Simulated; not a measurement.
This run works on a generated trial structure, not on a known crystal.

Input and command of a plane-wave DFT calculation:

```yaml
crystal:
  lattice:
    - [9.4931010978, 0.0, 0.0]
    - [0.0, 1.4915360969, 2.4903373071]
    - [0.0, -1.4915360969, 2.4903373071]
  atoms:
    - { symbol: Ti, position: [0.5, 0.0215995, 0.0215995] }
    - { symbol: Ti, position: [0.2542662323, 0.3737238603, 0.3737238603] }
    - { symbol: Ti, position: [0.7457337677, 0.3737238603, 0.3737238603] }
    - { symbol: Ta, position: [0.0, 0.9038987224, 0.9038987224] }
basis:
  ecutwfc: 420
kpoints:
  mp_grid: { grid: [6, 18, 18] }
hamiltonian:
  xc: pbe
scf:
  occupations: { method: fermi_dirac, width: 0.15 }
output:
  forces: true
  stress: true
  eigenvalues: true
  write_density: true
  write_potential: true
  elf: true
  volumetric_format: npy
relax:
  adjacent_minimum: "off"
  f_tol: 0.001
  max_steps: 60
  cell: { stress_tol: 0.01 }
```

```bash
dft run input.yaml --threads 1 --pin off --max-ram 2560MiB --backend cpu --events-out ev --progress --plain --runs-dir out
```

Processor: Intel(R) Xeon(R) 6975P-C (Granite Rapids), 1 thread, on a host shared with other jobs.

Question: How long does it run, and how much memory does it take?

Answer: About 11 min, peak memory 0.92 GiB. It solves 31 bands at 364 k points (after reduction by symmetry) with about 1377 plane waves (on the last cell), in 98 SCF iterations over 15 ionic steps.
